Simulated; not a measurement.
A starting guess for As:

```
CELL_PARAMETERS angstrom
     -1.68979     1.68979     1.68979
      1.68979    -1.68979     1.68979
      1.68979     1.68979    -1.68979
ATOMIC_POSITIONS crystal
  As 0.00000 0.00000 0.00000
```

Q: What pressure does the unnamed program at the PBEsol level (PAW) find here?

A: -4.0 GPa.

Q: Cell and atoms are relaxed under the start's symmetry. What changes?

A: The volume shrinks by 4.6 % and the energy changes by -11 meV/atom; space group Im-3m. Structure at the end of this first relaxation, on a coarse k-mesh:
```
CELL_PARAMETERS angstrom
     -1.66368     1.66368     1.66368
      1.66368    -1.66368     1.66368
      1.66368     1.66368    -1.66368
ATOMIC_POSITIONS crystal
  As 0.00000 0.00000 0.00000
```

The cell was generated by putting As on the sites of the bcc structure type. Arsenic takes this structure only at very high pressure; it is not the phase usual at ambient conditions (space group No. 166). Symmetry was held in the PBEsol relaxation; whether a distortion lowers the energy is not shown.

Potentials: the earlier of the program's two PAW sets. The files were generated under PBE; for other functionals the program regenerates the frozen cores, and for LDA and PBEsol the local potential too.
